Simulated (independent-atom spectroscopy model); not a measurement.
# X-ray reflectivity of Be / C / GaN / Al₂O₃ / MgO

Model calculation of the specular X-ray reflectivity by Parratt recursion with Névot-Croce roughness and Henke factors; no beam divergence or background; θ is the grazing angle of incidence, not 2θ. Photon energy 8047.8 eV; layers from the top.

| layer | density (g/cm³) | thickness (nm) | roughness of its top (nm) |
| --- | --- | --- | --- |
| Be | 1.74 | 38.9 | 0.42 |
| C | 2.1 | 52.9 | 0.81 |
| GaN | 5.27 | 3.8 | 0.36 |
| Al₂O₃ | 3.89 | 37.9 | 0.95 |
| MgO | 3.58 | substrate | 0.16 |

(θ (°), log₁₀ R): (0.060, 0.00), (0.070, 0.00), (0.080, 0.00), (0.090, 0.00), (0.100, 0.00), (0.110, 0.00), (0.120, 0.00), (0.130, 0.00), (0.140, 0.00), (0.150, 0.00), (0.160, 0.00), (0.170, 0.00), (0.180, 0.00), (0.190, -0.01), (0.200, -0.02), (0.210, -0.01), (0.220, -0.10), (0.230, -0.03), (0.240, -0.05), (0.250, -0.04), (0.260, -0.06), (0.270, -0.07), (0.280, -0.08), (0.290, -0.36), (0.300, -1.14), (0.310, -0.85), (0.320, -0.78), (0.330, -1.16), (0.340, -1.28), (0.350, -1.21), (0.360, -1.38), (0.370, -1.94), (0.380, -1.56), (0.390, -1.24), (0.400, -1.38), (0.410, -1.95), (0.420, -2.17), (0.430, -1.78), (0.440, -1.75), (0.450, -2.10), (0.460, -2.09), (0.470, -1.71), (0.480, -1.70), (0.490, -2.09), (0.500, -2.89), (0.510, -2.34), (0.520, -2.03), (0.530, -2.09), (0.540, -2.43), (0.550, -2.36)

The reflectivity stays below one half from 0.29° on. Away from its ends the grid shows 8 minima deeper than 0.02 in log₁₀ R, and log₁₀ R is -2.4 at 0.55°. Above the critical angle this step would barely resolve the fastest fringes.
